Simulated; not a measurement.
Input:

ScPtN2:
```cif
data_N6Pt3Sc3
_chemical_formula_sum 'Sc3 Pt3 N6'
_space_group_name_H-M_alt 'R-3m :H'
_space_group_IT_number 166
_space_group_name_Hall '-R 3 2"'
_cell_length_a 3.19003
_cell_length_b 3.19003
_cell_length_c 17.95851
_cell_angle_alpha 90.000
_cell_angle_beta 90.000
_cell_angle_gamma 120.000
loop_
_atom_site_label
_atom_site_type_symbol
_atom_site_symmetry_multiplicity
_atom_site_Wyckoff_symbol
_atom_site_fract_x
_atom_site_fract_y
_atom_site_fract_z
_atom_site_occupancy
Sc1 Sc 3 b 0.00000 0.00000 0.50000 1
Pt1 Pt 3 a 0.00000 0.00000 0.00000 1
N1 N 6 c 0.00000 0.00000 0.10423 1
```
(The calculation used a cell of 4 atoms; values per cell refer to that cell.)

This is the PBEsol-relaxed structure.

Problem. All from PBEsol in a plane-wave PAW code, unless another level is named. Predict the electronic character.

Solution. metallic (no gap).

Problem. Give the density of states at the Fermi level.

Solution. 1.1 states/eV per atom (mean over ±0.08 eV).

Problem. What about the formation energy from the elements (no fitted shifts)?

Solution. -291 meV/atom.

The start of the workflow was typed in or built on a structure type; neither database checked (COD, Materials Project) lists it. Its standing as an ambient phase is unchecked. Symmetry was held in the PBEsol relaxation; whether a distortion lowers the energy is not shown. No spin polarisation was allowed. With an odd number of electrons in the cell and no spin polarisation, the count alone makes it a metal. The references are the lowest solids computed at this level, not always the standard phases (solids in place of the gases). Spin–orbit coupling is left out wherever it is not named.

Potentials: the later of the program's two PAW sets.
